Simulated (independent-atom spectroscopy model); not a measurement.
## Zr₆Al₂Co: electron backscattering and penetration

Material: Zr₆Al₂Co, density 6.052 g/cm³ (from a DFT-relaxed cell). Monte Carlo simulation with 6000 electron tracks, free-atom Dirac elastic cross sections and the Joy-Luo stopping power; no straggling, secondaries or channelling.

Input settings:

```yaml
task: "sem"
elements: ["Zr", "Al", "Co"]
counts: [6, 2, 1]
density: 6.052   # g/cm^3
beam_energy: [2, 5, 25]   # keV
tilt: 30   # deg
```

Beam tilt 30° from the normal.

| beam (keV) | backscatter coefficient | mean exit energy / beam energy | depth holding 99 % of tracks (nm) | median deposition depth (nm) | radius holding 90 % of exits (nm) |
| --- | --- | --- | --- | --- | --- |
| 2 | 0.38 | 0.70 | 44 | 12 | 22 |
| 5 | 0.37 | 0.72 | 160 | 47 | 89 |
| 25 | 0.38 | 0.73 | 2200 | 630 | 1300 |

Run: 1.2 s of CPU time on 1 thread of Intel(R) Xeon(R) Processor @ 2.60GHz (shared host), peak memory 0.87 GiB.
